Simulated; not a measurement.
Relaxed-ion elastic tensor of Co (fcc (Cu type), Fm-3m) in GPa (Voigt order), plane-wave PAW r²SCAN+D4; density 9.11 g/cm³, 10.74 Å³ per atom.

```
     1    2    3    4    5    6
-  ---  ---  ---  ---  ---  ---
1  286  177  177  0.0  0.0  0.0
2  177  286  177  0.0  0.0  0.0
3  177  177  286  0.0  0.0  0.0
4  0.0  0.0  0.0  167  0.0  0.0
5  0.0  0.0  0.0  0.0  167  0.0
6  0.0  0.0  0.0  0.0  0.0  167
```

**Question.** Is the crystal mechanically stable?

**Answer.** Yes: the smallest eigenvalue of C is 109 GPa.

**Question.** Work out the Voigt, Reuss and Hill averages.

**Answer.** K_V = 213, K_R = 213, K_H = 213; G_V = 122, G_R = 91.6, G_H = 107 GPa.

**Question.** Give Young's modulus, Poisson's ratio, Pugh's ratio and the universal anisotropy index.

**Answer.** E = 9KG/(3K + G) = 274 GPa; ν = 0.29; K/G = 1.99 (ductile by the Pugh limit of 1.75); A_U = 5G_V/G_R + K_V/K_R − 6 = 1.65.

**Question.** Estimate the sound speeds and the Debye temperature.

**Answer.** v_l = √((K + 4G/3)/ρ) = 6240 m/s, v_t = √(G/ρ) = 3420 m/s, mean 3820 m/s; Θ = (h/k)(3n/4πV)^(1/3) v_m = 515 K.

**Question.** Give the Zener ratio and Young's modulus along [100], [110] and [111].

**Answer.** A = 2C44/(C11 − C12) = 3.05; 1/E = S11 − 2(S11 − S12 − S44/2)Γ with Γ = 0, 1/4, 1/3 gives 151, 282, 397 GPa.

**Question.** Solve the Christoffel equation for the three sound speeds along [100], [110], [111].

**Answer.** Eigenvalues of C_ijkl n_j n_l equal ρv². In km/s, slowest first: [100] 4.28, 4.28, 5.60; [110] 2.45, 4.28, 6.61; [111] 3.18, 3.18, 6.91.

This is a known high-temperature phase of the composition, computed here at zero pressure and temperature. The r²SCAN+D4 relaxation kept the symmetry of its start; whether a distortion lowers the energy is not shown. The final state is ferromagnetic, chosen from 3 collinear starts compared on coarse meshes (ties went to the first, and starts can fall back to one state), not a proven ground state. Other orbital occupations within this spin state were not tried. The pairwise dispersion correction was not fitted to metals. As this level gives no gap, shear constants depend on the k-mesh and smearing (Fermi–Dirac, 0.1 eV here).

Potentials: the later of the program's two PAW sets.
